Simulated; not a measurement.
Consider the following.

CaO:
```cif
data_CaO
_chemical_formula_sum 'Ca1 O1'
_space_group_name_H-M_alt 'Pm-3m'
_space_group_IT_number 221
_space_group_name_Hall '-P 4 2 3'
_cell_length_a 2.90317
_cell_length_b 2.90317
_cell_length_c 2.90317
_cell_angle_alpha 90.000
_cell_angle_beta 90.000
_cell_angle_gamma 90.000
loop_
_atom_site_label
_atom_site_type_symbol
_atom_site_symmetry_multiplicity
_atom_site_Wyckoff_symbol
_atom_site_fract_x
_atom_site_fract_y
_atom_site_fract_z
_atom_site_occupancy
Ca1 Ca 1 a 0.00000 0.00000 0.00000 1
O1 O 1 b 0.50000 0.50000 0.50000 1
```

This is the r²SCAN-relaxed structure.

Task: All from r²SCAN in a plane-wave PAW code, unless another level is named. Estimate the Bader charges.

Result: Ca +1.51, O -1.51 e.

This is a known high-pressure phase of the composition, computed here at zero pressure and temperature. Symmetry was held in the r²SCAN relaxation. At this level the phase is mechanically unstable.

Potentials: the earlier of the program's two PAW sets. The files were generated under PBE; for other functionals the program regenerates the frozen cores, and for LDA and PBEsol the local potential too.
